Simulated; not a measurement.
H2S on the (001) surface of ZrS₂, space group P-3m1 (No. 164) (top face towards +c; held atoms: 1, 2, 3, 4, 5, 6, 7, 8, 9), one molecule per 103.0 Å². Starting structure (random tilt, lowest atom S over a bridge S-S site; the molecule's atoms stand last):

```
CELL_PARAMETERS angstrom
10.90506 0.00000 0.00000
-5.45253 9.44406 0.00000
0.00000 0.00000 21.89381
ATOMIC_POSITIONS crystal
S 0.22222 0.11111 0.36540
S 0.22222 0.44444 0.36540
S 0.22222 0.77778 0.36540
S 0.55556 0.11111 0.36540
S 0.55556 0.44444 0.36540
S 0.55556 0.77778 0.36540
S 0.88889 0.11111 0.36540
S 0.88889 0.44444 0.36540
S 0.88889 0.77778 0.36540
Zr 0.00000 0.00000 0.43227
Zr 0.00000 0.33333 0.43227
Zr 0.00000 0.66667 0.43227
Zr 0.33333 0.00000 0.43227
Zr 0.33333 0.33333 0.43227
Zr 0.33333 0.66667 0.43227
Zr 0.66667 0.00000 0.43227
Zr 0.66667 0.33333 0.43227
Zr 0.66667 0.66667 0.43227
S 0.11111 0.22222 0.49914
S 0.11111 0.55556 0.49914
S 0.11111 0.88889 0.49914
S 0.44444 0.22222 0.49914
S 0.44444 0.55556 0.49914
S 0.44444 0.88889 0.49914
S 0.77778 0.22222 0.49914
S 0.77778 0.55556 0.49914
S 0.77778 0.88889 0.49914
S 0.11111 0.05556 0.61972
H 0.20997 0.14204 0.66413
H 0.99647 0.01928 0.65943
```

Theory: DFT PBE+D3(BJ), scalar-relativistic, plane waves, PAW. Cutoff 420 eV; k points 2×2×1 on the computed 30-atom cell (Γ-centred); Gaussian smearing, width 0.05 eV; no spin polarisation. A dipole correction removes the field between periodic images along c.

E_ads is per molecule, from the clean relaxed slab and the free relaxed molecule; negative means bound; no zero-point or thermal terms, forces under 0.04 eV/Å, and the free molecule is spin-polarised where open-shell. Heights count from the highest slab atom.

Problem. What does it relax to?

Solution. E_ads = -0.20 eV; the molecule stays whole. Final structure after 30 steps:

```
CELL_PARAMETERS angstrom
10.90506 0.00000 0.00000
-5.45253 9.44406 0.00000
0.00000 0.00000 21.89381
ATOMIC_POSITIONS crystal
S 0.22222 0.11111 0.36540
S 0.22222 0.44444 0.36540
S 0.22222 0.77778 0.36540
S 0.55556 0.11111 0.36540
S 0.55556 0.44444 0.36540
S 0.55556 0.77778 0.36540
S 0.88889 0.11111 0.36540
S 0.88889 0.44444 0.36540
S 0.88889 0.77778 0.36540
Zr 0.00021 0.00008 0.43210
Zr 0.00004 0.33338 0.43220
Zr 0.00010 0.66671 0.43222
Zr 0.33330 0.00019 0.43248
Zr 0.33333 0.33313 0.43233
Zr 0.33323 0.66668 0.43218
Zr 0.66658 0.00008 0.43221
Zr 0.66632 0.33314 0.43241
Zr 0.66665 0.66655 0.43222
S 0.11111 0.22214 0.49902
S 0.11114 0.55554 0.49918
S 0.11105 0.88891 0.49903
S 0.44411 0.22210 0.49915
S 0.44441 0.55551 0.49920
S 0.44445 0.88886 0.49917
S 0.77780 0.22217 0.49920
S 0.77777 0.55562 0.49920
S 0.77802 0.88901 0.49924
S 0.20902 0.09554 0.63924
H 0.23303 0.22951 0.64411
H 0.07196 0.04625 0.62429
```

Each end is the local minimum that its start leads to.

Wall time of the runs, where recorded: PBE+D3(BJ) single point (3 runs, 3 to 30 atoms), 3 to 16 s each on 4 threads; PBE+D3(BJ) cell relaxation (3 atoms), 31 s on one thread; PBE+D3(BJ) relaxation (3 runs, 27 to 30 atoms), 51 s to 7.1 min each on 4 threads. They ran on various Arm Neoverse and Intel Xeon processors. Launch command of the longest: `dft run input.yaml --threads 4 --pin off --max-ram 10240MiB --backend cpu --events-out ev --progress --plain --runs-dir out`. The times give a sense of scale, and aren't a controlled comparison. The hosts were shared, so the times are rough. The program was a development build.
